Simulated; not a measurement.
BaF₂ (fluorite, Fm-3m), DFT-PBEsol with PAW potentials: ε∞ = 2.42, cell volume 57.79 Å³. Infrared-active transverse modes:

```csv
ω_TO (cm⁻¹),oscillator strength S_xx (e²/amu)
179.8,0.2310
```

Task: Compute the static dielectric constant.

Result: Each mode adds (4.921e7/V) S/ω²: 6.08. So ε0 = 8.50.

Task: What LO frequency does the Lyddane–Sachs–Teller relation give?

Result: ω_LO = ω_TO √(ε0/ε∞) = 337 cm⁻¹.

The PBEsol relaxation kept the symmetry of its start. Spin–orbit coupling is left out wherever it is not named.

Potentials: the earlier of the program's two PAW sets. The files were generated under PBE; for other functionals the program regenerates the frozen cores, and for LDA and PBEsol the local potential too.
